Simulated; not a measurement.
# SnO at a changed volume — field gradients at the nuclei

The cell is a refined structure from the COD, relaxed with PBE at fixed cell and then changed (volume scaled by 0.94, ions relaxed).

```xyz
4
Lattice="3.7211 0.0000 0.0000 0.0000 3.7211 0.0000 0.0000 0.0000 4.7420" Properties=species:S:1:pos:R:3 pbc="T T T"
Sn    1.8605    0.0000    1.1946
Sn    0.0000    1.8605    3.5474
O     0.0000    0.0000    0.0000
O     1.8605    1.8605    0.0000
```

Atom numbers follow the list; atoms alike are taken as one site, whose name carries the number of the first.

Method: Kohn–Sham DFT, PBE, plane waves and PAW, scalar-relativistic, 420 eV cutoff, Γ-centred 12×12×10 k-points, Fermi–Dirac smearing 0.05 eV.

V_zz is the principal component of the electric field gradient with the largest magnitude, η = (V_xx − V_yy)/V_zz and C_Q = eQV_zz/h.

17O: I = 5/2, Q = -25.58 mb. Nuclear quadrupole moments: year-2017 set (Pyykkö).

```json
{"site": "Sn", "atoms (order as listed)": "1, 2", "first shell": "4 O at 2.21 Å", "V_xx, V_yy, V_zz (10²¹ V/m²)": "9.20, 9.20, -18.41", "η": "0.00", "C_Q (MHz)": "–"}
{"site": "O", "atoms (order as listed)": "3, 4", "first shell": "4 Sn at 2.21 Å", "V_xx, V_yy, V_zz (10²¹ V/m²)": "-0.94, -0.94, 1.88", "η": "0.00", "C_Q (MHz)": "-1.16"}
```

An axis of threefold or higher order runs through Sn and O, so V_zz lies along it and η is zero.

Sn has no stable isotope with a ground-state quadrupole moment in the table, so no C_Q is given.

The run finds no gap above 0.1 eV (a metal, or nearly one), so the gradients can move by 10 % or more with the k-mesh. Without spin–orbit coupling (the program notes it for Sn) the gradients can shift by some per cent, and by up to a factor of two, as the program warns. At this changed cell the PBE pressure is 7 GPa.

The relaxation (5 steps) took 30 s of wall time (30 s of CPU time) and 0.6 GiB at its peak, on 1 thread of Intel Xeon 6975P-C (Granite Rapids) (x86_64; 16 cores open to the job, memory cap 3.0 GiB, no GPU), a shared host with a load of 0.6 a core.
